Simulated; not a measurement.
Cu3Pt:
Space group Pm-3m (No. 221); a = 3.630 Å, b = 3.630 Å, c = 3.630 Å, α = 90.00°, β = 90.00°, γ = 90.00°

```
atom  site  symmetry       x       y       z
----  ----  --------  ------  ------  ------
Cu      3c    4/mm.m  0.0000  0.5000  0.5000
Pt      1a      m-3m  0.0000  0.0000  0.0000
```

Relaxed with LDA.

Question: Decompose the optical modes at the zone centre into irreducible representations, and say which are infrared and Raman allowed.

Answer: Point group m-3m: Γ_opt = 2T1u + T2u. Infrared: T1u. Raman: none.

Question: Assign frequencies (DFPT, the unnamed program at the LDA level (PAW)).

Answer: T1u 144, T2u 192, T1u 248 cm⁻¹.

The first step of the workflow began from a Materials Project structure, measured or hypothetical; the Crystallography Open Database files this formula in space group No. 221, but the cells were not matched. Its standing as an ambient phase is unchecked. Symmetry was held in the LDA relaxation; of distortions, only those at the zone centre were tested. No spin polarisation was allowed. As this level gives no gap, phonon frequencies hold no LO–TO term and depend on the k-mesh and smearing (Fermi–Dirac, 0.1 eV here). Spin–orbit coupling is left out wherever it is not named.

Potentials: the later of the program's two PAW sets.
